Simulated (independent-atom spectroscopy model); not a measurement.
CsVO₃: X-ray fluorescence

Material: CsVO₃, density 3.974 g/cm³ (from a DFT-relaxed cell). Calculated with the Sherman equation for a thick sample under monochromatic light: primary fluorescence only, ideal detector. Only a fixed set of main lines is modelled (Kα, Kβ; from Sc Lℓ, Lη, Lα, Lβ1-4,6,15, Lγ1-3; from Gd Mα and Mβ, which are rough), and Siegbahn partners within 80 eV are merged at their weighted mean. Lines under 1 keV or 0.3 % are left out.

Conditions: 12 keV photons, incidence 45°, take-off 45° from the surface.

```tsv
energy (keV)	assignment	relative intensity	depth (μm)
3.795	Cs Lℓ	1.5	4.3
4.142	Cs Lη	0.74	5.2
4.285	Cs Lα1,2	50.0	5.5
4.620	Cs Lβ1	32.6	6.4
4.690	Cs Lβ3,4	15.7	6.5
4.781	Cs Lβ6	0.52	6.8
4.935	Cs Lβ2,15	9.9	7.2
4.950	V Kα1,2	100.0	7.2
5.281	Cs Lγ1	3.2	4.0
5.427	V Kβ1,3	6.1	3.3
5.549	Cs Lγ2,3	1.5	2.9
```

The depth is the 1/e sampling depth of each line in this geometry.

**Question.** How do the shares of the listed intensity compare with the atomic fractions?

**Answer.** Cs: 52.2 % of the intensity, 20.0 % of the atoms; V: 47.8 % of the intensity, 20.0 % of the atoms. Excitation, fluorescence yield and absorption in the matrix differ from line to line. No peak is listed for O (not excited, outside the range or under the cut).
